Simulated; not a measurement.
Input file for the program:

Input:
```yaml
crystal:
  lattice:
    - [3.3099999625, 0.0, 0.0]
    - [-1.6549999813, 2.8665440541, 0.0]
    - [0.0, 0.0, 5.27614]
  atoms:
    - { symbol: Sc, position: [0.3333333333, 0.6666666667, 0.75] }
    - { symbol: Sc, position: [0.6666666667, 0.3333333333, 0.25] }
kpoints:
  mp_grid: { grid: [11, 11, 6] }
hamiltonian:
  xc: r2scan
  dispersion: d4
  pseudopotentials: { paw: { folder: ./paw }, kind: paw }
scf:
  occupations: { method: gaussian, width: 0.1 }
relax:
  f_tol: 0.02
  max_steps: 150
  cell: {}
output: { eigenvalues: true }
```

Output (shortened):

```
Pseudopotential: Sc, paw, valence charge 11
Functional definition: r2SCAN
Crystal: 2 atoms, lattice volume = 50.061 Å³
Basis set: ecut = 500 eV, 1255 PW (Γ), exchange–correlation on 100×100×160 points (64 copies of the dense FFT grid, shifted against one another)
Bands: 15, of which v1, the nominal top of the filled ones, is band 11 counted from 1 (10 counted from 0)
Symmetry: 24 space group operations
Space group: P63/mmc (ITA 194), of the structure as read, at distance tolerance 3.7e-5 Å
k-points: 64 of 726
iter 1 solved again at ethr=2.75e-3 eV; its pass at ethr=3.10e-3 eV (dr2=6.05e-1 eV) is discarded
SCF iter   1: F=—  HF=-4281.371824 eV  |F-HF|=—  |Δ(HF+E_count)|=         —  Δρ=3.05e-2  dr2=6.05e-1  dr2_τ=4.91e-3  ethr=2.75e-3  ⟨swp⟩=1.0  Hψ=5309  notcnv=0
preconditioner: auto → none
SCF iter   2: F=—  HF=-4281.333852 eV  |F-HF|=—  |Δ(HF+E_count)|=   3.80e-2  Δρ=1.54e-2  dr2=1.71e-1  dr2_τ=1.52e-3  ethr=2.75e-3  ⟨swp⟩=2.5  Hψ=1550  notcnv=0
SCF iter   3: F=—  HF=-4281.299633 eV  |F-HF|=—  |Δ(HF+E_count)|=   3.42e-2  Δρ=2.05e-3  dr2=1.19e-3  dr2_τ=2.95e-4  ethr=7.76e-4  ⟨swp⟩=3.0  Hψ=1870  notcnv=0
SCF iter   4: F=—  HF=-4281.301290 eV  |F-HF|=—  |Δ(HF+E_count)|=   1.66e-3  Δρ=3.13e-4  dr2=3.53e-5  dr2_τ=1.26e-6  ethr=5.43e-6  ⟨swp⟩=3.0  Hψ=2005  notcnv=0
SCF iter   5: F=—  HF=-4281.301328 eV  |F-HF|=—  |Δ(HF+E_count)|=   3.81e-5  Δρ=4.09e-5  dr2=3.66e-7  dr2_τ=3.83e-8  ethr=1.61e-7  ⟨swp⟩=3.0  Hψ=1646  notcnv=0
SCF iter   6: F=-4281.301329 eV  HF=-4281.301329 eV  |F-HF|=5.66e-9  |Δ(HF+E_count)|=   6.95e-7  Δρ=5.62e-6  dr2=1.16e-8  dr2_τ=7.28e-10  ethr=4.55e-10  ⟨swp⟩=4.9  Hψ=3985  notcnv=0
SCF 1 converged in 6 iterations: F = -4281.301329 eV  dr2 = 1.16e-8
relax step   1: F+E_penalty+E_count = -4281.30132889 eV  Δ(F+E_penalty+E_count) = +0.000e0 eV  max|allowed force component| = 8.327e-17 eV/Å  Δτ_max = 0.0000 Å  P = -0.621 GPa  Ω = 50.061 Å³  (6 SCF iters, dr2 threshold 1.00e-7 eV, accepted)
Crystal: 2 atoms, lattice volume = 49.344 Å³
Basis set: ecut = 500 eV, 1243 PW (Γ), exchange–correlation on 100×100×160 points (64 copies of the dense FFT grid, shifted against one another)
iter 1 solved again at ethr=8.44e-7 eV; its pass at ethr=3.10e-3 eV (dr2=1.86e-4 eV) is discarded
SCF iter   1: F=—  HF=-4281.297213 eV  |F-HF|=—  |Δ(HF+E_count)|=         —  Δρ=7.49e-4  dr2=1.97e-4  dr2_τ=2.99e-3  ethr=8.44e-7  ⟨swp⟩=1.9  Hψ=6840  notcnv=0
preconditioner: auto → none
SCF iter   2: F=—  HF=-4281.306158 eV  |F-HF|=—  |Δ(HF+E_count)|=   8.95e-3  Δρ=3.56e-4  dr2=7.15e-5  dr2_τ=5.52e-6  ethr=8.44e-7  ⟨swp⟩=2.0  Hψ=1687  notcnv=0
SCF iter   3: F=—  HF=-4281.306176 eV  |F-HF|=—  |Δ(HF+E_count)|=   1.79e-5  Δρ=2.19e-4  dr2=2.49e-5  dr2_τ=5.42e-7  ethr=3.25e-7  ⟨swp⟩=1.0  Hψ=960  notcnv=0
SCF iter   4: F=—  HF=-4281.306189 eV  |F-HF|=—  |Δ(HF+E_count)|=   1.29e-5  Δρ=3.08e-5  dr2=4.42e-7  dr2_τ=1.31e-8  ethr=1.13e-7  ⟨swp⟩=2.4  Hψ=1575  notcnv=0
SCF iter   5: F=-4281.306189 eV  HF=-4281.306189 eV  |F-HF|=5.28e-9  |Δ(HF+E_count)|=   4.89e-8  Δρ=1.24e-5  dr2=8.69e-8  dr2_τ=1.81e-9  ethr=9.09e-10  ⟨swp⟩=4.7  Hψ=3937  notcnv=0
SCF 2 converged in 5 iterations: F = -4281.306189 eV  dr2 = 8.69e-8
relax step   2: F+E_penalty+E_count = -4281.30618857 eV  Δ(F+E_penalty+E_count) = -4.860e-3 eV  max|allowed force component| = 1.527e-16 eV/Å  Δτ_max = 0.0000 Å  P = +0.093 GPa  Ω = 49.344 Å³  energy of the carried Pulay correction = +2.887e-4 eV  (5 SCF …
Crystal: 2 atoms, lattice volume = 49.443 Å³
iter 1 solved again at ethr=1.60e-7 eV; its pass at ethr=3.10e-3 eV (dr2=3.52e-5 eV) is discarded
SCF iter   1: F=—  HF=-4281.305514 eV  |F-HF|=—  |Δ(HF+E_count)|=         —  Δρ=3.38e-4  dr2=4.65e-5  dr2_τ=3.68e-4  ethr=1.60e-7  ⟨swp⟩=2.4  Hψ=6750  notcnv=0
preconditioner: auto → none
SCF iter   2: F=—  HF=-4281.306449 eV  |F-HF|=—  |Δ(HF+E_count)|=   9.35e-4  Δρ=1.53e-4  dr2=1.41e-5  dr2_τ=9.45e-7  ethr=1.60e-7  ⟨swp⟩=2.0  Hψ=1686  notcnv=0
SCF iter   3: F=—  HF=-4281.306451 eV  |F-HF|=—  |Δ(HF+E_count)|=   1.96e-6  Δρ=9.23e-5  dr2=4.88e-6  dr2_τ=8.60e-8  ethr=6.41e-8  ⟨swp⟩=1.0  Hψ=961  notcnv=0
SCF iter   4: F=—  HF=-4281.306453 eV  |F-HF|=—  |Δ(HF+E_count)|=   1.99e-6  Δρ=1.81e-5  dr2=1.76e-7  dr2_τ=1.01e-8  ethr=2.22e-8  ⟨swp⟩=3.0  Hψ=1684  notcnv=0
SCF iter   5: F=-4281.306453 eV  HF=-4281.306453 eV  |F-HF|=1.25e-9  |Δ(HF+E_count)|=   3.76e-8  Δρ=6.64e-6  dr2=2.17e-8  dr2_τ=2.17e-10  ethr=7.14e-10  ⟨swp⟩=4.3  Hψ=3816  notcnv=0
SCF 3 converged in 5 iterations: F = -4281.306453 eV  dr2 = 2.17e-8
relax step   3: F+E_penalty+E_count = -4281.30645302 eV  Δ(F+E_penalty+E_count) = -2.644e-4 eV  max|allowed force component| = 7.864e-17 eV/Å  Δτ_max = 0.0000 Å  P = -0.056 GPa  Ω = 49.443 Å³  energy of the carried Pulay correction = +2.502e-4 eV  (5 SCF …
Crystal: 2 atoms, lattice volume = 49.399 Å³
iter 1 solved again at ethr=5.28e-9 eV; its pass at ethr=3.10e-3 eV (dr2=1.16e-6 eV) is discarded
SCF iter   1: F=—  HF=-4281.306444 eV  |F-HF|=—  |Δ(HF+E_count)|=         —  Δρ=6.34e-5  dr2=1.61e-6  dr2_τ=2.08e-5  ethr=5.28e-9  ⟨swp⟩=3.3  Hψ=7000  notcnv=0
preconditioner: auto → none
SCF iter   2: F=—  HF=-4281.306500 eV  |F-HF|=—  |Δ(HF+E_count)|=   5.69e-5  Δρ=3.27e-5  dr2=6.77e-7  dr2_τ=3.48e-8  ethr=5.28e-9  ⟨swp⟩=2.0  Hψ=1687  notcnv=0
SCF iter   3: F=—  HF=-4281.306501 eV  |F-HF|=—  |Δ(HF+E_count)|=   6.94e-8  Δρ=1.99e-5  dr2=2.45e-7  dr2_τ=3.71e-9  ethr=3.08e-9  ⟨swp⟩=1.0  Hψ=960  notcnv=0
SCF iter   4: F=-4281.306501 eV  HF=-4281.306501 eV  |F-HF|=3.47e-9  |Δ(HF+E_count)|=   7.87e-8  Δρ=3.83e-6  dr2=8.35e-9  dr2_τ=4.56e-10  ethr=1.14e-10  ⟨swp⟩=2.1  Hψ=3637  notcnv=0
SCF 4 converged in 4 iterations: F = -4281.306501 eV  dr2 = 8.35e-9
relax step   4: F+E_penalty+E_count = -4281.30650063 eV  Δ(F+E_penalty+E_count) = -4.761e-5 eV  max|allowed force component| = 4.626e-17 eV/Å  Δτ_max = 0.0000 Å  P = +0.001 GPa  Ω = 49.399 Å³  energy of the carried Pulay correction = +2.677e-4 eV  (4 SCF …
Crystal: 2 atoms, lattice volume = 49.399 Å³
iter 1 solved again at ethr=4.41e-9 eV; its pass at ethr=3.10e-3 eV (dr2=9.69e-7 eV) is discarded
SCF iter   1: F=—  HF=-4281.306258 eV  |F-HF|=—  |Δ(HF+E_count)|=         —  Δρ=4.97e-5  dr2=1.08e-7  dr2_τ=9.53e-7  ethr=4.41e-9  ⟨swp⟩=3.0  Hψ=6709  notcnv=0
preconditioner: auto → none
SCF iter   2: F=—  HF=-4281.306259 eV  |F-HF|=—  |Δ(HF+E_count)|=   1.22e-6  Δρ=2.44e-5  dr2=2.50e-8  dr2_τ=7.02e-8  ethr=4.91e-10  ⟨swp⟩=2.3  Hψ=1579  notcnv=0
SCF iter   3: F=—  HF=-4281.306259 eV  |F-HF|=—  |Δ(HF+E_count)|=   4.55e-7  Δρ=2.06e-6  dr2=7.64e-10  dr2_τ=4.67e-10  ethr=1.14e-10  ⟨swp⟩=2.0  Hψ=1665  notcnv=0
SCF iter   4: F=—  HF=-4281.306259 eV  |F-HF|=—  |Δ(HF+E_count)|=   2.65e-9  Δρ=7.01e-7  dr2=7.70e-11  dr2_τ=5.42e-11  ethr=3.47e-12  ⟨swp⟩=2.0  Hψ=1596  notcnv=0
SCF iter   5: F=-4281.306259 eV  HF=-4281.306259 eV  |F-HF|=3.64e-12  |Δ(HF+E_count)|=  3.17e-10  Δρ=1.89e-7  dr2=1.26e-11  dr2_τ=2.21e-12  ethr=1.00e-12  ⟨swp⟩=5.0  Hψ=3555  notcnv=0
SCF 5 converged in 5 iterations: F = -4281.306259 eV  dr2 = 1.26e-11
relax step   5: F+E_penalty+E_count = -4281.30625938 eV  Δ(F+E_penalty+E_count) = +2.412e-4 eV  max|allowed force component| = 9.252e-17 eV/Å  Δτ_max = 0.0000 Å  P =  0.000 GPa  Ω = 49.399 Å³  stress off target by 6.66e-3 GPa  SCF on the basis re-selected at …
basis re-selected at this cell: Δ(F+E_penalty+E_count) = +2.412e-4 eV, ΔP = -0.001 GPa vs the last step
the relaxation is at rest under the 24 symmetry operations that the run kept from its start: a minimum is not shown …
SCF converged after 5 iterations
Stability not checked: this state was not tested for a lower state beside it, because too few of the mixer's solves of this state at the end of the SCF gave a …
Free energy (F): -4281.306259 eV
Harris-Foulkes:  -4281.306259 eV  (|F-HF|=3.64e-12)
Internal energy: -4281.286986 eV  (E = F + TS)
E sigma→0 (E₀):  -4281.296623 eV
Entropy (-TS):   -0.019274 eV (-9.637 meV/atom)
Fermi energy:    9.133379 eV
--- Per-component energies (eV) ---
  E_band       = -363.010059
  E_kinetic    = 411.570235
  E_local      = -1691.126638  (includes V_loc(G=0)·N_el)
  E_nonlocal   = 285.028694
  E_hartree    = 602.077613
  E_xc         = -161.620470
  E_vxc        = -226.477000  (∫ρ·V_xc dr)
  E_paw        = -1999.162688  (= ΣΔE_a)
  E_vpaw       = -360.968435  (= ΣTr[D̂ρ^β])
  E_aug_tail   = 0.000041  (compensation charges beyond the density's cutoff)
  E_vtau       = 14.807980  (kinetic-family band-sum trace: ∫τ·v_τ [+ j·A + Jᵃ·Aᵃ] dr)
  E_ewald      = -1727.401139
  E_disp       = -0.175652  (pairwise vdW)
  E_core_change = -0.476983  (= ΣΔE_core)
  E_smearing   = -0.019274  (= −TS)
  E_closure    =  0.000000  (closes the sum)
  Σ components = -4281.306259   (vs F -4281.306259, Δ=0.00e0)
  [band-id]    e_kinetic+e_local+e_nonlocal+2·e_hartree+e_vxc+e_vpaw+e_augmentation_tail+e_vtau = -363.009896   (vs E_band -363.010059, Δ=1.63e-4)
--- Forces (eV/Å), atoms counted from 1 ---
  atom   1  Sc     0.00000000     0.00000000     0.00000000
  atom   2  Sc     0.00000000     0.00000000     0.00000000
  max |Σ_I F_I| component: 3.70e-17 eV/Å
--- Stress (GPa, compression-positive) ---
        0.002931       0.000000       0.000000
        0.000000       0.002931       0.000000
        0.000000       0.000000      -0.006659
  P = ⅓ Tr σ = -0.0003 GPa (-0.003 kbar)
--- Band table (eV; the first three rows and the last of 64) ---
  k-point 0: bands = ["-42.4149", "-42.3424", "-20.2633", "-19.9040", "-19.9040", "-19.8367", "-19.8367", "-19.8150", "3.6455", "7.4469", "9.5956", "10.9303", "10.9303", "11.2102", "11.4130"]
  k-point 1: bands = ["-42.4100", "-42.3473", "-20.2343", "-19.8995", "-19.8995", "-19.8461", "-19.8413", "-19.8413", "3.8420", "7.1187", "9.6112", "10.8455", "10.8455", "11.0731", "11.2939"]
  k-point 2: bands = ["-42.3968", "-42.3606", "-20.1543", "-19.9303", "-19.8872", "-19.8872", "-19.8536", "-19.8536", "4.4081", "6.2698", "9.8166", "10.7057", "10.7771", "10.7771", "11.0504"]
  k-point 63: bands = ["-42.3418", "-42.3418", "-20.1713", "-20.1713", "-20.0444", "-20.0444", "-19.8876", "-19.8876", "8.4908", "8.4908", "9.2279", "9.2279", "9.4053", "9.4053", "11.7665"]
--- Relaxed structure (4 steps of the walk, 4 accepted, 1 SCFs on fresh bases) ---
  F+E_penalty+E_count = -4281.30625938 eV   max|allowed force component| = 9.252e-17 eV/Å   (the final SCF, on the basis selected at the relaxed cell)
  cell:  # Å, volume = 49.3987 Å³
    - [3.3207646115026064, 2.8961483435959463e-11, 0.0]
    - [-1.6603823057763845, 2.8758665135351387, 0.0]
    - [0.0, 0.0, 5.1726026978764255]
  atoms:
    - { symbol: Sc, position: [0.3333333333333333, 0.6666666666666667, 0.7500000000000001] }
    - { symbol: Sc, position: [0.6666666666666666, 0.33333333333333337, 0.25000000000000006] }
```

Cost: around 30 core-seconds (rough) on shared cores.

Space group P6_3/mmc (hcp (Mg type)). The r²SCAN+D4 relaxation kept the symmetry of its start. No spin polarisation was allowed. The pairwise dispersion correction was not fitted to metals.

Potentials: the earlier of the program's two PAW sets. The files were generated under PBE; for other functionals the program regenerates the frozen cores, and for LDA and PBEsol the local potential too.

The program is a plane-wave DFT code.
